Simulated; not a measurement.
**Settings compared: SbAu**

The input file (plane waves):

```yaml
crystal:
  lattice:
    - [3.572281, 0.0, 0.0]
    - [0.0, 3.572281, 0.0]
    - [0.0, 0.0, 3.572281]
  atoms:
    - { symbol: Sb, position: [0.5, 0.5, 0.5] }
    - { symbol: Au, position: [0.0, 0.0, 0.0] }
  symmetry: { tolerance: 0.0003 }
kpoints:
  mp_grid: { grid: [5, 5, 5], shift: [0, 0, 0] }
magnetization:
  spin_polarized: false
scf:
  occupations: { method: fermi_dirac }
hamiltonian:
  pseudopotentials: { kind: paw }
  xc: r2scan
basis:
  ecutwfc: 500
output:
  forces: true
  stress: true
  eigenvalues: true
relax:
  max_steps: 40
  cell: {}
```

Launch command:

```bash
dft run input.yaml --threads 1 --pin off --max-ram 2560MiB --backend cpu --events-out ev --progress --plain --runs-dir out
```

Origin of the cell: a known structure type with other elements, at an estimated volume, so it need not be a known compound.

The smearing width isn't typed, so it takes its default of 0.1 eV.

Output of this run (shortened):

```
Pseudopotentials: kind: paw
Pseudopotential: Sb, paw, valence charge 15, recommended cutoff 500 eV (meta_gga), Sb.paw
Pseudopotential: Au, paw, valence charge 19, recommended cutoff 500 eV (meta_gga), Au.paw
Functional definition: r2SCAN
  exchange = r2scan_x(k0 = k0, k1 = k1, a1 = a1)
  correlation = r2scan_c
Crystal: 2 atoms, lattice volume = 45.587 Å³
Basis set: ecut = 500 eV, 1189 PW (Γ), exchange–correlation on 108×108×108 points (64 copies of the dense FFT grid, shifted against one another)
Bands: 21, of which v1, the nominal top of the filled ones, is band 17 counted from 1 (16 counted from 0)
Symmetry: 48 space group operations
Space group: Pm-3m (ITA 221), of the structure as read, at distance tolerance 1.1e-3 Å
[… 7 lines left out …]
Initial density: superposition of atomic densities (neutral atoms: chi_scale 0, normalization atom), corrected by the library's trained network
Functional: x = r2scan, c = r2scan; τ floored in thin density (d = 2e-4 eV/Å³)
SCF iter   1: F=—  HF=-19661.956118 eV  Δρ=9.35e-3  dr2=3.40e-2  dr2_τ=5.35e-3
SCF iter   2: F=—  HF=-19661.958589 eV  Δρ=3.42e-3  dr2=2.57e-3  dr2_τ=1.35e-3
SCF iter   3: F=—  HF=-19661.960403 eV  Δρ=1.75e-3  dr2=9.61e-4  dr2_τ=4.69e-5
SCF iter   4: F=—  HF=-19661.960967 eV  Δρ=3.62e-4  dr2=9.53e-5  dr2_τ=1.84e-6
SCF iter   5: F=—  HF=-19661.961005 eV  Δρ=1.30e-4  dr2=7.87e-6  dr2_τ=5.34e-7
SCF iter   6: F=—  HF=-19661.961005 eV  Δρ=2.26e-5  dr2=2.29e-7  dr2_τ=1.58e-8
SCF iter   7: F=-19661.961006 eV  HF=-19661.961006 eV  Δρ=1.12e-5  dr2=4.32e-8  dr2_τ=2.61e-9
relax step   1: F+E_penalty+E_count = -19661.961006 eV  Δ(F+E_penalty+E_count) = +0.000e0 eV  max|allowed force component| = 0.0 eV/Å  Δτ_max = 0.0000 Å  P = -1.816 GPa  Ω = 45.587 Å³  (7 SCF […]
relax step   2: F+E_penalty+E_count = -19661.961746 eV  Δ(F+E_penalty+E_count) = -7.406e-4 eV  max|allowed force component| = 0.0 eV/Å  Δτ_max = 0.0000 Å  P = +1.910 GPa  Ω = 43.759 Å³  energ […]
relax step   3: F+E_penalty+E_count = -19661.966675 eV  Δ(F+E_penalty+E_count) = -4.929e-3 eV  max|allowed force component| = 0.0 eV/Å  Δτ_max = 0.0000 Å  P = -0.075 GPa  Ω = 44.678 Å³  energ […]
relax step   4: F+E_penalty+E_count = -19661.966692 eV  Δ(F+E_penalty+E_count) = -1.693e-5 eV  max|allowed force component| = 0.0 eV/Å  Δτ_max = 0.0000 Å  P = -0.001 GPa  Ω = 44.641 Å³  energ […]
relax step   5: F+E_penalty+E_count = -19661.966480 eV  Δ(F+E_penalty+E_count) = +2.127e-4 eV  max|allowed force component| = 0.0 eV/Å  Δτ_max = 0.0000 Å  P = -0.004 GPa  Ω = 44.641 Å³  stress off target by 4.23e-3 GPa […]
SCF 5 converged in 5 iterations: F = -19661.966480 eV  dr2 = 7.89e-12
basis re-selected at this cell: Δ(F+E_penalty+E_count) = +2.127e-4 eV, ΔP = -0.003 GPa vs the last step (what re-selecting the basis moved, of the pressure what is left beyond the Pulay corre […]
SCF converged after 5 iterations
Free energy (F): -19661.966480 eV
Harris-Foulkes:  -19661.966480 eV  (|F-HF|=7.28e-12)
Internal energy: -19661.901147 eV  (E = F + TS)
E sigma→0 (E₀):  -19661.933813 eV
Entropy (-TS):   -0.065333 eV (-32.666 meV/atom)
Fermi energy:    14.736914 eV
--- Per-component energies (eV) ---
  E_band       = -443.736096
  E_kinetic    = 811.174154
  E_local      = -3432.124987  (includes V_loc(G=0)·N_el)
  E_nonlocal   = 437.242678
  E_hartree    = 1500.595752
  E_xc         = -345.178154
  E_vxc        = -409.744708  (∫ρ·V_xc dr)
  E_paw        = -14331.685119  (= ΣΔE_a)
  E_vpaw       = -879.742457  (= ΣTr[D̂ρ^β])
  E_aug_tail   = 0.000735  (compensation charges beyond the density's cutoff)
  E_vtau       = 28.266982  (kinetic-family band-sum trace: ∫τ·v_τ [+ j·A + Jᵃ·Aᵃ] dr)
  E_ewald      = -4302.255920
  E_core_change = 0.329713  (= ΣΔE_core)
  E_smearing   = -0.065333  (= −TS)
  Σ components = -19661.966480   (vs F -19661.966480, Δ=0.00e0)
--- Forces (eV/Å), atoms counted from 1 ---
  atom   1  Sb    -0.000000    -0.000000    -0.000000
  atom   2  Au     0.000000    -0.000000     0.000000
  max |Σ_I F_I| component: 0.0 eV/Å
--- Stress (GPa, compression-positive) ---
       -0.004231      -0.000000      -0.000000
       -0.000000      -0.004231       0.000000
       -0.000000       0.000000      -0.004231
  P = ⅓ Tr σ = -0.0042 GPa (-0.042 kbar)
--- Relaxed structure (4 steps of the walk, 4 accepted, 1 SCFs on fresh bases) ---
  F+E_penalty+E_count = -19661.966480 eV   max|allowed force component| = 0.0 eV/Å   (the final SCF, on the basis selected at the relaxed cell)
  cell:  # Å, volume = 44.6413 Å³
    - [3.547417, 0.0, 0.0]
    - [0.0, 3.547417, 0.0]
    - [0.0, 0.0, 3.547417]
  atoms:
    - { symbol: Sb, position: [0.5, 0.5, 0.5] }
    - { symbol: Au, position: [0.0, 0.0, 0.0] }
```

The same input was run again with these changes:

1. `basis.ecutwfc` 500 → "29.4 Ry"
2. `hamiltonian.pseudopotentials` { kind: paw } → { kind: paw, source: jth }; `scf.mixing.algorithm` default → msr1; `scf.mixing.beta` default → 0.9; `scf.mixing.ndim` default → 16
3. `scf.eigensolver.kind` default → davidson; `basis.precision` default → f64; `scf.algorithm` default → direct_min; `hamiltonian.xc` r2scan → pbe
4. `basis.ecutwfc` 500 → "520 ev"; `scf.max_iter` default → 80

| run | end | SCF iterations | volume (Å³/atom) | max force component (eV/Å) | moment (μB) | ΔE(σ→0) (meV/atom) |
| --- | --- | --- | --- | --- | --- | --- |
| base | converged | 28 | 22.32 | 0.000 | – | 0 |
| 1 | converged | 28 | 22.32 | 0.000 | – | 3.11 |
| 2 | converged | 34 | 22.36 | 0.000 | – | – |
| 3 | converged | 17 | 22.71 | 0.000 | – | – |
| 4 | input refused | 0 | – | – | – | – |

Energies are compared only where functional, datasets, charge and starting cell are the same.

Caveats of the base run: no spin-orbit coupling, though heavy elements are present; the k mesh is coarse if the cell is a metal; the relaxation held the start's symmetry, so the end may be a saddle point.

Run 1: the cutoff lies below the datasets' advice.
Run 2: the cutoff lies below the datasets' advice.

Time of the base run: 8.8 s of wall time on 1 CPU thread(s) of a shared host, from the program's own first density.
